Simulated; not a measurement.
## B2O3: computed property card

B2O3:
```yaml
crystal:
  lattice:
    - [4.34806, 0.00000, 0.00000]
    - [-2.17403, 3.76553, 0.00000]
    - [0.00000, 0.00000, 8.36914]
  atoms:
    - { symbol: B, position: [0.76774, 0.60150, 0.77479] }
    - { symbol: B, position: [0.39850, 0.16623, 0.10812] }
    - { symbol: B, position: [0.83377, 0.23226, 0.44146] }
    - { symbol: B, position: [0.60150, 0.76774, 0.22521] }
    - { symbol: B, position: [0.16623, 0.39850, 0.89188] }
    - { symbol: B, position: [0.23226, 0.83377, 0.55854] }
    - { symbol: O, position: [0.14690, 0.54905, 0.46028] }
    - { symbol: O, position: [0.45095, 0.59785, 0.79362] }
    - { symbol: O, position: [0.40215, 0.85310, 0.12695] }
    - { symbol: O, position: [0.54905, 0.14690, 0.53972] }
    - { symbol: O, position: [0.59785, 0.45095, 0.20638] }
    - { symbol: O, position: [0.85310, 0.40215, 0.87305] }
    - { symbol: O, position: [0.00000, 0.84080, 0.66667] }
    - { symbol: O, position: [0.15920, 0.15920, 0.00000] }
    - { symbol: O, position: [0.84080, 0.00000, 0.33333] }
```

Space group P3_121 (No. 152); conventional cell a = b = 4.3481 Å, c = 8.3691 Å, α = β = 90.00°, γ = 120.00°.

Method: DFT-PBEsol with PAW potentials. Structure relaxed to zero pressure with the same functional. Other levels are named where they apply.

### Cell and energy

```json
{
 "volume_per_atom": "9.14 Å³",
 "density": "2.53 g/cm³",
 "Formation energy from the elements (no fitted shifts)": "-2.39 eV/atom"
}
```

### Electronic structure

```json
{
  "band_gap": "6.37 eV (indirect)",
  "valence_band_maximum": "off the standard path, at k = (-0.115, 0.448, 0.417) in fractions of the reciprocal vectors",
  "conduction_band_minimum": "on the Γ–A line, 94 % of the way from Γ (2 equivalent valleys)",
  "smallest_direct_gap_on_the_standard_path": "6.62 eV",
  "electron_effective_mass": "1.6 mₑ (isotropic)",
  "HSE06 gap on the PBEsol cell": "8.45 eV"
}
```

### Mechanics

```json
{
 "Bulk modulus (Birch–Murnaghan fit)": "351 kbar",
 "Pressure derivative B′": "8.5",
 "Elastic constants (relaxed ions, GPa)": "C11 = 159, C12 = 41.6, C13 = 5.2, C14 = -10.4, C33 = 49.8, C44 = 41.5",
 "mechanical_stability": "stable (all eigenvalues of C positive)",
 "hill_bulk_and_shear_moduli": "44.0 and 46.0 GPa",
 "Young's modulus": "102 GPa",
 "Poisson's ratio": "0.11",
 "debye_temperature_from_the_elastic_constants": "664 K",
 "Piezoelectric stress constants (proper, relaxed ions, C/m²)": "e11 = -0.23, e12 = e26 = 0.23, e14 = 0.10, e25 = -0.10"
}
```

### Dielectric response

```json
{
 "Electronic dielectric constant ε∞ (DFPT)": "2.90 (xx = yy), 2.85 (zz)",
 "Static dielectric constant ε0 (ions relaxed, cell fixed)": "5.57 (xx = yy), 5.30 (zz)",
 "Born charges (a third of the trace)": "B +2.48, O -1.66 to -1.64 e",
 "Largest static χ(2) component": "4.1 pm/V"
}
```

### Phonons

```json
{
  "Highest zone-centre frequency (without LO–TO term)": "1455 cm⁻¹",
  "zone_centre_stability": "no imaginary mode at Γ",
  "dynamical_stability_on_the_path": "stable (no imaginary branch)",
  "zero_point_energy": "129.4 meV/atom",
  "Vibrational entropy at 300 K": "11.5 J/(K·mol of atoms)"
}
```

The first step of the workflow began from a Materials Project structure, measured or hypothetical; the Crystallography Open Database files this formula in space group No. 152, but the cells were not matched. Whether it is the stable phase at ambient conditions was not checked. The cell was relaxed with PBEsol under the symmetry of its start. Signs of piezoelectric constants follow the polarity of the cell as given. The references are the lowest solids computed at this level, not always the standard phases (solids in place of the gases).

Potentials: the earlier of the program's two PAW sets. The files were generated under PBE; for other functionals the program regenerates the frozen cores, and for LDA and PBEsol the local potential too.
